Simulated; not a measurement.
Relaxed hypothetical CeO₂ (CdI2 type):

```
CELL_PARAMETERS angstrom
      3.56815     0.00000     0.00000
     -1.78408     3.09011     0.00000
      0.00000     0.00000     4.33165
ATOMIC_POSITIONS crystal
  Ce 0.00000 0.00000 0.00000
  O  0.66667 0.33333 0.20611
  O  0.33333 0.66667 0.79389
```

Scan: atom 3 (O, nearest neighbour Ce at 2.245 Å; its periodic images, 3.6 Å or more away, move with it) is displaced along Cartesian [110], direction (0.707, 0.707, 0.000) in Cartesian axes, by s. The other atoms stay.

Calculation: PBEsol-D3(BJ) (plane waves to 420 eV, PAW, scalar-relativistic). k mesh 9×9×6 (Γ-centred), Fermi-Dirac smearing 0.05 eV. Energies are smeared free energies. CeO2 is run without spin polarisation. CeO2 was placed on the CdI2 prototype; in this space group it isn't among the measured cells at hand, so it is a hypothetical phase, unless it forms under other conditions; the measured ambient cells at hand have space group No. 225. CeO2 was relaxed with its symmetry unable to fall. The PAW data are the program's earlier set. The filling of the f shell was not checked against other fillings, so treat energies with care. The zero of ΔE is the undisplaced structure.

```json
[
 {"s (Å)": "-0.220", "ΔE (meV/cell)": "withheld"},
 {"s (Å)": "-0.176", "ΔE (meV/cell)": "87.8"},
 {"s (Å)": "-0.132", "ΔE (meV/cell)": "49.5"},
 {"s (Å)": "-0.088", "ΔE (meV/cell)": "22.0"},
 {"s (Å)": "-0.044", "ΔE (meV/cell)": "5.5"},
 {"s (Å)": "0.000", "ΔE (meV/cell)": "0.0"},
 {"s (Å)": "0.044", "ΔE (meV/cell)": "5.6"},
 {"s (Å)": "0.088", "ΔE (meV/cell)": "22.5"},
 {"s (Å)": "0.132", "ΔE (meV/cell)": "51.3"},
 {"s (Å)": "0.176", "ΔE (meV/cell)": "92.4"},
 {"s (Å)": "0.220", "ΔE (meV/cell)": "146.7"}
]
```

Fit a polynomial form (powers 2, 3, 4) to the given rows and predict ΔE at s = -0.220.

Least squares on the 10 given rows: ΔE = (2862)·s² + (421.1)·s³ + (1565)·s⁴, in meV/cell with s in Å; root-mean-square residual 0.05 meV/cell. At -0.220 the fit gives 137.7 meV/cell; the calculation gives 137.1 meV/cell, so the extrapolation is off by 0.6 (+0.4 %). The quadratic term alone would give 138.5 meV/cell.

(A displaced cell: forces are minus the slopes of the energy, force constants its curvatures, and phonons follow from these.)
